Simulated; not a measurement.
GdHSe:
```
GdHSe
1.0
    3.88226     0.00000     0.00000
   -1.94113     3.36213     0.00000
    0.00000     0.00000     3.95382
Gd H Se
1 1 1
Direct
  0.00000   0.00000   0.00000
  0.33333   0.66667   0.00000
  0.66667   0.33333   0.50000
```
The run is spin-polarised.

This is the r²SCAN-relaxed structure.

**Question.** All from the unnamed program at the r²SCAN level (PAW), unless another level is named. Give the Bader charges.

**Answer.** Gd +1.82, H -0.61, Se -1.21 e.

Space group P-6m2. The first step of the workflow began from a Materials Project structure, measured or hypothetical; the Crystallography Open Database copy checked does not list it. Whether it is the stable phase at ambient conditions was not checked. The cell was relaxed with r²SCAN under the symmetry of its start; whether a distortion lowers the energy is not shown. Magnetic state: ferromagnetic, which is not the lowest found: on coarse meshes, all three antiferromagnetic orders tried in doubled cells came out slightly lower in energy. The 4f shell is in the valence, and the state reached may lie above the lowest one. Other orbital occupations within this spin state were not tried. No Hubbard U is applied. Scalar-relativistic: spin–orbit coupling is off unless named, which matters more the heavier the elements.

Potentials: the later of the program's two PAW sets.
